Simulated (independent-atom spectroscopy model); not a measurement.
Calculated for a thin film: kinematic factor at the mean atomic weight, Rutherford cross section in the laboratory frame with L'Ecuyer screening, area = atoms × cross section. Energy loss, isotope splitting and nuclear resonances are left out, resolution is ideal, and atoms about as light as the ion give no peak. Conditions: 0.1 MeV ¹H ions, scattering angle 160°.

Question: Which composition gives this spectrum?

```csv
energy (keV),relative intensity
87.0,12.5
96.2,57.9
97.3,100.0
```

In this model the signal per atom, relative to the largest, is 0.0623 for the peak at 87.0, 0.579 for the peak at 96.2, 1.00 for the peak at 97.3.

A. Pr₂Si₂Ru
B. PrSiRu
C. PrSi₂Ru₂
D. PrSi₂Ru

Answer: D. Assignments: 87.0 Si, 96.2 Ru, 97.3 Pr. Intensity over signal per atom gives Si 12.5/0.0623 ≈ 200, Ru 57.9/0.579 ≈ 100, Pr 100.0/1.00 ≈ 100, in the ratio 2 : 1 : 1.
